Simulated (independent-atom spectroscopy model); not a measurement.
Simulated ion backscattering from a thin film (Rutherford cross sections with L'Ecuyer screening, mean atomic weights, no energy loss or resonances); ideal resolution, and atoms about as light as the ion give no peak. Conditions: 0.1 MeV ¹H ions, scattering angle 170°.

Question: Which composition gives this spectrum?

| energy (keV) | relative intensity |
| --- | --- |
| 56.0 | 2.1 |
| 77.9 | 24.6 |
| 92.4 | 100.0 |

In this model the signal per atom, relative to the largest, is 0.0168 for the peak at 56.0, 0.123 for the peak at 77.9, 1.00 for the peak at 92.4.

A. Li₅V₄O₈
B. Li₂V₆O₁₅
C. Li₅V₇O₁₂
D. LiV₃O₆

Answer: A. Assignments: 56.0 Li, 77.9 O, 92.4 V. Intensity over signal per atom gives Li 2.1/0.0168 ≈ 120, O 24.6/0.123 ≈ 200, V 100.0/1.00 ≈ 100, in the ratio 5 : 8 : 4.
